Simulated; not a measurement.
HfO$_{2}$:
```
CELL_PARAMETERS angstrom
      5.09648     0.00000     0.00000
      0.00000     5.17804     0.00000
     -0.88063     0.00000     5.19682
ATOMIC_POSITIONS crystal
  Hf 0.27715 0.45704 0.70818
  Hf 0.72285 0.54296 0.29182
  Hf 0.72285 0.95704 0.79182
  Hf 0.27715 0.04296 0.20818
  O  0.44714 0.74181 0.98002
  O  0.55286 0.25819 0.01998
  O  0.55286 0.24181 0.51998
  O  0.44714 0.75819 0.48002
  O  0.07128 0.33744 0.34077
  O  0.92872 0.66256 0.65923
  O  0.92872 0.83744 0.15923
  O  0.07128 0.16256 0.84077
```

x, y and z are the axes in which the lattice vectors are written.

Give the high-frequency dielectric tensor and the Born effective charge tensors of the independent atoms from DFPT, the unnamed program at the PBEsol level (PAW).


ε∞:
```
5.04  0.00  0.14
0.00  5.07  0.00
0.14  0.00  4.75
```
Z* of atom 1 (Hf), rows: field, columns: displacement, in e:
```
 5.34   0.38   0.23
 0.14   5.33  -0.17
 0.24  -0.36   4.79
```
Z* of atom 5 (O), rows: field, columns: displacement, in e:
```
-2.38  -0.12   0.00
-0.18  -2.74  -0.36
-0.05  -0.42  -2.54
```
Z* of atom 9 (O), rows: field, columns: displacement, in e:
```
-2.96   1.07  -0.23
 1.31  -2.59  -0.67
-0.19  -0.66  -2.25
```

Space group P2_1/c. Symmetry was held in the PBEsol relaxation. The run is not spin-polarised. Spin–orbit coupling is left out wherever it is not named.

Potentials: the earlier of the program's two PAW sets. The files were generated under PBE; for other functionals the program regenerates the frozen cores, and for LDA and PBEsol the local potential too.
